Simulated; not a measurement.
# Is this Sn3Cl5 stable against decomposition?

Level of theory: DFT PBE, scalar-relativistic, plane waves, PAW. All cells share a 420 eV cutoff and Γ-centred k meshes spaced at most about 0.3 Å⁻¹ (about 0.25 or finer for metals, 2π included). No spin polarisation.

Energies over the elements count from the elements' standard structures at the same level (Cl₂ as a molecule), with no fitted energy shifts. The references include grey tin.

All energies are static (0 K, no zero-point motion). Weakly bound directions are ill-defined at this level, which has no dispersion term (SnCl2 Pnma). In Sn3Cl5 Pm-3m an odd number of electrons in the primitive cell allows no gap without spin; a larger cell or a magnetic state could open one. A magnetic state wasn't ruled out in cells without spin, among them Sn3Cl5 Pm-3m.

The competitors are the elements and 3 reference phases of this chemical system (from databases or known types: SnCl, SnCl2, SnCl4), relaxed at the same level; other known phases may be missing.

The candidate was reached from: random cell.

```
Sn Cl
1.0
     6.12157    0.00000    0.00000
     0.00000    6.12157    0.00000
     0.00000    0.00000    6.12157
Sn Cl
3 5
Direct
  0.00000 0.50000 0.50000
  0.50000 0.00000 0.50000
  0.50000 0.50000 0.00000
  0.50000 0.00000 0.00000
  0.00000 0.50000 0.00000
  0.00000 0.00000 0.50000
  0.00000 0.00000 0.00000
  0.50000 0.50000 0.50000
```

Question: Where does it stand against these competitors?

Answer: Not stable. Its formation energy is -0.353 eV/atom. The lowest competing mixture at this composition is this:

```
phase    space group             source  share of atoms  ΔE_f (eV/atom)
   Sn              -            element          0.0625           0.000
SnCl2  Pnma (No. 62)  Materials Project          0.9375          -1.047
```

The mixture lies at -0.982 eV/atom, and the candidate lies 0.63 eV/atom above it. The candidate matches no cell in the subsets of the Crystallography Open Database and the Materials Project at hand. A phase this far over the hull is unlikely to be made.
